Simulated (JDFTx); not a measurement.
Pb(1 0 -1 0) slab cut from bulk Pb (space group P6_3/mmc, indices of the conventional cell, lattice of the Materials Project entry mp-20745, not re-optimised): 6 atoms in 6 planes, a 1x1 cell of 20.82 Å² (|a| = 3.472, |b| = 5.997 Å), 7.0 Å between the outermost planes, cell height 23.0 Å, 6×4×1 k mesh, Fermi smearing 0.01 Ha, no spin polarisation. This isn't the element's usual form at ambient conditions.

Level of theory: PBE, GBRV ultrasoft potentials, plane waves to 20/100 Ha; code: JDFTx (a modified build). Vacuum. The outer atoms relax from bulk positions, keeping the cell's symmetry; the lattice is not PBE's own optimum in this code, and that strain can shift the moves by a few hundredths of an ångström. Input:

```
lattice \
  6.5603542036 0.0000000000 0.0000000000 \
  0.0000000000 11.3334245626 0.0000000000 \
  0.0000000000 0.0000000000 43.4637008664
coords-type Lattice
ion Pb 0.7500000000 0.7500000000 -0.1525028660 1
ion Pb 0.2500000000 0.2500000000 -0.1089306190 0
ion Pb 0.2500000000 0.7500000000 -0.0217861240 0
ion Pb 0.7500000000 0.2500000000 0.0217861240 0
ion Pb 0.7500000000 0.7500000000 0.1089306190 0
ion Pb 0.2500000000 0.2500000000 0.1525028660 1
ion-species pseudo/pb_pbe_v1.upf
elec-cutoff 20 100
elec-ex-corr gga-PBE
coulomb-interaction Slab 001
coulomb-truncation-embed 0 0 0
kpoint-folding 6 4 1
elec-smearing Fermi 0.01
lcao-params 10
elec-n-bands 55
electronic-scf nIterations 100 energyDiffThreshold 1e-07
ionic-minimize nIterations 10 energyDiffThreshold 1e-5 knormThreshold 4e-4
dump-name vac.$VAR
dump End State Ecomponents EigStats BandEigs Forces ElecDensity IonicPositions Fillings Kpoints Dtot
```

Task: How far do the free atoms of the upper face move along the normal, and how much energy is released?

Result: Pb (atom 6) -0.07 Å (positive: outward). The free energy falls by 0.008 eV per cell, 3 mJ/m².
